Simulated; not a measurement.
ZrGe2P4:
```
CELL_PARAMETERS angstrom
      3.71232     0.00000     0.00000
     -1.85616     3.21496     0.00000
      0.00000     0.00000    46.00000
ATOMIC_POSITIONS crystal
  P  0.33333 0.66667 0.39448
  Ge 0.66667 0.33333 0.41684
  P  0.66667 0.33333 0.46712
  Zr 0.00000 0.00000 0.50000
  P  0.33333 0.66667 0.53288
  Ge 0.33333 0.66667 0.58316
  P  0.66667 0.33333 0.60552
```
Free-standing layer in the xy plane with vacuum along z and no interaction between images.

Relaxed with PBE.

Task: All from DFT-PBE with PAW potentials, unless another level is named. Give the electronic character.

Result: metallic.

Task: Give the work function.

Result: 5.01 eV.

Task: Predict the gap with spin–orbit coupling.

Result: none.

Space group P-3m1 (MA2Z4 (octahedral core, outer Z over the far inner Z)-type). The layer was typed in or built on a layer type; whether it exists free-standing was not checked. The cell was relaxed with PBE under the symmetry of its start; whether a distortion lowers the energy is not shown. The run is not spin-polarised. Scalar-relativistic: spin–orbit coupling is off unless named, which matters more the heavier the elements.

Potentials: the later of the program's two PAW sets.
